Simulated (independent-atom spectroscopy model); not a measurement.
X-ray reflectivity of InSb / Au / Ta / InP

Model calculation of the specular X-ray reflectivity by Parratt recursion with Névot-Croce roughness and Henke factors; no beam divergence or background; θ is the grazing angle of incidence, not 2θ. Photon energy 10000 eV; layers from the top.

| layer | density (g/cm³) | thickness (nm) | roughness of its top (nm) |
| --- | --- | --- | --- |
| InSb | 5.34 | 45.6 | 0.5 |
| Au | 17.06 | 2.34 | 0.52 |
| Ta | 16.61 | 11.3 | 0.75 |
| InP | 4.81 | substrate | 0.11 |

(θ (°), log₁₀ R): (0.060, -0.02), (0.070, -0.02), (0.080, -0.02), (0.090, -0.02), (0.100, -0.03), (0.110, -0.03), (0.120, -0.04), (0.130, -0.04), (0.140, -0.04), (0.150, -0.05), (0.160, -0.05), (0.170, -0.06), (0.180, -0.07), (0.190, -0.08), (0.200, -0.09), (0.210, -0.10), (0.220, -0.12), (0.230, -0.15), (0.240, -0.21), (0.250, -0.37), (0.260, -0.60), (0.270, -0.53), (0.280, -0.98), (0.290, -1.38), (0.300, -0.62), (0.310, -0.60), (0.320, -1.00), (0.330, -1.51), (0.340, -0.78), (0.350, -0.59), (0.360, -0.67), (0.370, -0.98), (0.380, -1.19), (0.390, -0.88), (0.400, -0.74), (0.410, -0.80), (0.420, -1.08), (0.430, -1.55), (0.440, -1.57), (0.450, -1.34)

The reflectivity stays below one half from 0.25° on. Away from its ends the grid shows 5 minima deeper than 0.02 in log₁₀ R, and log₁₀ R is -1.3 at 0.45°.
